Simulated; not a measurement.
Geometry optimisation: input, command and trajectory.

```yaml
crystal:
  lattice:
    - [0.0, 5.9597880294, -5.9597880294]
    - [-5.9597880294, 0.0, -5.9597880294]
    - [-5.9597880294, 5.9597880294, 0.0]
  atoms:
    - { symbol: Bi, position: [0.5, 0.0, 0.5], spin: 1.0 }
    - { symbol: In, position: [0.5, 0.5, 0.5] }
    - { symbol: In, position: [0.0, 0.5, 0.5] }
    - { symbol: In, position: [0.5, 0.0, 0.0] }
    - { symbol: In, position: [0.0, 1.0, 0.0] }
    - { symbol: In, position: [0.5, 0.5, 0.0] }
    - { symbol: In, position: [0.0, 0.5, 0.0] }
    - { symbol: P, position: [0.625, 0.125, 0.125] }
    - { symbol: P, position: [0.125, 0.125, 0.125] }
    - { symbol: P, position: [0.625, 0.625, 0.125] }
    - { symbol: P, position: [0.125, 0.625, 0.125] }
    - { symbol: P, position: [0.625, 0.125, 0.625] }
    - { symbol: P, position: [0.125, 0.125, 0.625] }
    - { symbol: P, position: [0.625, 0.625, 0.625] }
    - { symbol: P, position: [0.125, 0.625, 0.625] }
basis:
  ecutwfc: 420
  xc_grid: 2
kpoints:
  mp_grid: { grid: [3, 3, 3], shift: [0.0, 0.0, 0.0] }
hamiltonian:
  xc: pbe
scf:
  occupations: { method: gaussian, width: 0.02 }
output:
  forces: true
  stress: false
  eigenvalues: true
  populations: true
  write_density: true
  write_potential: true
  elf: true
  volumetric_format: npy
magnetization:
  spin_polarized: true
relax:
  adjacent_minimum: "off"
  f_tol: 0.02
  max_steps: 60
```

```bash
dft run input.yaml --threads 4 --pin off --max-ram 8192MiB --backend cpu --events-out ev --progress --plain --runs-dir out
```

Computed with an electronic-structure code, DFT PBE, scalar-relativistic, plane waves, PAW.

The cell holds a point defect: Bi on a In site beside a In vacancy, neutral.

Of 5 frames 5 are shown, positions in Å and forces in eV/Å; the SCF threshold varies from step to step.

```xyz
15
Lattice="0.0000 5.9598 -5.9598 -5.9598 0.0000 -5.9598 -5.9598 5.9598 0.0000" Properties=species:S:1:pos:R:3:forces:R:3 pbc="T T T" step=1 free_energy_over_end_meV_per_atom=49.83
Bi   -2.9799    5.9598   -2.9799   -1.0642    0.0000    0.0000
In   -5.9598    5.9598   -5.9598    0.0648   -0.4684    0.5457
In   -5.9598    2.9799   -2.9799    0.0648    0.5457   -0.4684
In    0.0000    2.9799   -2.9799    0.0648   -0.5457    0.4684
In   -5.9598    0.0000   -5.9598    0.0648    0.4684   -0.5457
In   -2.9799    2.9799   -5.9598   -0.4876    0.0000    0.0000
In   -2.9799    0.0000   -2.9799    0.4169    0.0000    0.0000
P    -1.4899    4.4698   -4.4698    0.5978   -0.5402   -0.5402
P    -1.4899    1.4899   -1.4899   -0.2039    0.1182    0.1182
P    -4.4698    4.4698   -7.4497   -0.0107    0.0843   -0.0843
P    -4.4698    1.4899   -4.4698   -0.0107   -0.0843    0.0843
P    -4.4698    7.4497   -4.4698    0.0548    0.8777   -0.8777
P    -4.4698    4.4698   -1.4899    0.0548   -0.8777    0.8777
P    -7.4497    7.4497   -7.4497    0.5978    0.5402    0.5402
P    -7.4497    4.4698   -4.4698   -0.2039   -0.1182   -0.1182
15
Lattice="0.0000 5.9598 -5.9598 -5.9598 0.0000 -5.9598 -5.9598 5.9598 0.0000" Properties=species:S:1:pos:R:3:forces:R:3 pbc="T T T" step=2 free_energy_over_end_meV_per_atom=7.90
Bi   -3.0965    5.9598   -2.9799    0.0709    0.0000    0.0000
In   -5.9473    5.9115   -5.8944   -0.0513   -0.0439    0.1637
In   -5.9473    3.0453   -3.0282   -0.0513    0.1637   -0.0439
In    0.0125    2.9145   -2.9316   -0.0513   -0.1637    0.0439
In   -5.9473    0.0483   -6.0252   -0.0513    0.0439   -0.1637
In   -3.0387    2.9799   -5.9598   -0.0514    0.0000    0.0000
In   -2.9340    0.0000   -2.9799    0.1406    0.0000    0.0000
P    -1.4284    4.4234   -4.5163   -0.0986    0.1477    0.1477
P    -1.5407    1.5206   -1.4593   -0.1042    0.1364    0.1364
P    -4.4730    4.4861   -7.4660   -0.0358    0.0032   -0.0032
P    -4.4730    1.4737   -4.4536   -0.0358   -0.0032    0.0032
P    -4.4377    7.5857   -4.6058    0.2611    0.2872   -0.2872
P    -4.4377    4.3339   -1.3540    0.2611   -0.2872    0.2872
P    -7.3882    7.4962   -7.4033   -0.0986   -0.1477   -0.1477
P    -7.5005    4.4392   -4.5005   -0.1042   -0.1364   -0.1364
15
Lattice="0.0000 5.9598 -5.9598 -5.9598 0.0000 -5.9598 -5.9598 5.9598 0.0000" Properties=species:S:1:pos:R:3:forces:R:3 pbc="T T T" step=3 free_energy_over_end_meV_per_atom=0.64
Bi   -3.1562    5.9598   -2.9799    0.3052    0.0000    0.0000
In   -5.9467    5.9318   -5.8562   -0.0015    0.0397   -0.0221
In   -5.9467    3.0835   -3.0079   -0.0015   -0.0221    0.0397
In    0.0131    2.8763   -2.9519   -0.0015    0.0221   -0.0397
In   -5.9467    0.0280   -6.0633   -0.0015   -0.0397    0.0221
In   -3.0573    2.9799   -5.9598    0.0065    0.0000    0.0000
In   -2.9109    0.0000   -2.9799   -0.0737    0.0000    0.0000
P    -1.4530    4.4466   -4.4931   -0.0969    0.0570    0.0570
P    -1.5668    1.5535   -1.4264    0.0460    0.0252    0.0252
P    -4.4973    4.4908   -7.4707    0.0398    0.0098   -0.0098
P    -4.4973    1.4690   -4.4489    0.0398   -0.0098    0.0098
P    -4.3363    7.6832   -4.7033   -0.1049   -0.0141    0.0141
P    -4.3363    4.2364   -1.2565   -0.1049    0.0141   -0.0141
P    -7.4128    7.4730   -7.4265   -0.0969   -0.0570   -0.0570
P    -7.5266    4.4063   -4.5334    0.0460   -0.0252   -0.0252
15
Lattice="0.0000 5.9598 -5.9598 -5.9598 0.0000 -5.9598 -5.9598 5.9598 0.0000" Properties=species:S:1:pos:R:3:forces:R:3 pbc="T T T" step=4 free_energy_over_end_meV_per_atom=0.04
Bi   -3.1192    5.9598   -2.9799   -0.0199    0.0000    0.0000
In   -5.9495    5.9319   -5.8637    0.0164    0.0036    0.0190
In   -5.9495    3.0759   -3.0078    0.0164    0.0190    0.0036
In    0.0103    2.8839   -2.9520    0.0164   -0.0190   -0.0036
In   -5.9495    0.0279   -6.0558    0.0164   -0.0036   -0.0190
In   -3.0601    2.9799   -5.9598   -0.0512    0.0000    0.0000
In   -2.9082    0.0000   -2.9799   -0.0069    0.0000    0.0000
P    -1.4595    4.4465   -4.4932    0.0110    0.0194    0.0194
P    -1.5622    1.5581   -1.4218    0.0083    0.0120    0.0120
P    -4.4917    4.4937   -7.4736    0.0083    0.0032   -0.0032
P    -4.4917    1.4661   -4.4460    0.0083   -0.0032    0.0032
P    -4.3528    7.6718   -4.6919   -0.0214    0.0068   -0.0068
P    -4.3528    4.2477   -1.2678   -0.0214   -0.0068    0.0068
P    -7.4193    7.4731   -7.4264    0.0110   -0.0194   -0.0194
P    -7.5220    4.4017   -4.5380    0.0083   -0.0120   -0.0120
15
Lattice="0.0000 5.9598 -5.9598 -5.9598 0.0000 -5.9598 -5.9598 5.9598 0.0000" Properties=species:S:1:pos:R:3:forces:R:3 pbc="T T T" step=5 free_energy_over_end_meV_per_atom=0.00
Bi   -3.1264    5.9598   -2.9799    0.0021    0.0000    0.0000
In   -5.9473    5.9325   -5.8641   -0.0038    0.0015    0.0008
In   -5.9473    3.0756   -3.0072   -0.0038    0.0008    0.0015
In    0.0125    2.8842   -2.9526   -0.0038   -0.0008   -0.0015
In   -5.9473    0.0273   -6.0555   -0.0038   -0.0015   -0.0008
In   -3.0652    2.9799   -5.9598    0.0008    0.0000    0.0000
In   -2.9030    0.0000   -2.9799    0.0108    0.0000    0.0000
P    -1.4620    4.4503   -4.4894   -0.0004   -0.0044   -0.0044
P    -1.5583    1.5610   -1.4189   -0.0013    0.0012    0.0012
P    -4.4895    4.4961   -7.4759    0.0026   -0.0014    0.0014
P    -4.4895    1.4637   -4.4436    0.0026    0.0014   -0.0014
P    -4.3574    7.6746   -4.6947   -0.0001    0.0031   -0.0031
P    -4.3574    4.2450   -1.2651   -0.0001   -0.0031    0.0031
P    -7.4218    7.4693   -7.4302   -0.0004    0.0044    0.0044
P    -7.5180    4.3987   -4.5409   -0.0013   -0.0012   -0.0012
```


Spin-orbit coupling is left out, which matters for the bands of heavy elements.

A run of the PBE relaxation behind this (15 atoms in its input) took 2.2 min on 4 threads of Intel Xeon Platinum 8488C (Sapphire Rapids), with a peak memory of 1.4 GiB. The host was shared, so the time is rough. The program was a development build.
